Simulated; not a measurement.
**How far is this InP from the hull?**

Theory: DFT PBE, scalar-relativistic, plane waves, PAW. Settings: cutoff 420 eV, Γ-centred meshes spaced at most about 0.3 Å⁻¹ (2π included), Gaussian smearing. No spin polarisation.

Energies over the elements count from the elements' standard structures at the same level, with no fitted energy shifts. The references include black phosphorus.

All energies are static (0 K, no zero-point motion). The reference form of P is held partly by dispersion forces, which this level lacks.

The competitors are the elements and 2 reference phases of this chemical system (from databases or known types: InP, InP3), relaxed at the same level; other known phases may be missing.

The candidate was reached from: 4-connected net, two elements alternating.

```xyz
8
Lattice="7.2773 0.0000 0.0000 0.0000 7.2773 0.0000 0.0000 0.0000 4.2154" Properties=species:S:1:pos:R:3 pbc="T T T"
In    4.9348    4.9348    0.0000
In    5.9812    1.2962    2.1077
In    2.3425    2.3425    0.0000
In    1.2962    5.9812    2.1077
P     5.9636    5.9636    2.1077
P     4.9524    2.3250    0.0000
P     1.3137    1.3137    2.1077
P     2.3250    4.9524    0.0000
```

Question: Is it stable, and against what?

Answer: Not the lowest form: another structure of the same formula lies lower. Its formation energy is -0.186 eV/atom. The lowest competing phase at this composition is this:

```json
{"phase": "InP", "space group": "F-43m (No. 216)", "source": "Materials Project", "share of atoms": "1.0000", "ΔE_f (eV/atom)": "-0.245"}
```

The candidate lies 59 meV/atom above this phase (58 meV/atom from unrounded values). The candidate matches no cell in the subsets of the Crystallography Open Database and the Materials Project at hand. It is metastable at best. Checks: no imaginary mode on a 1×1×2 q mesh.
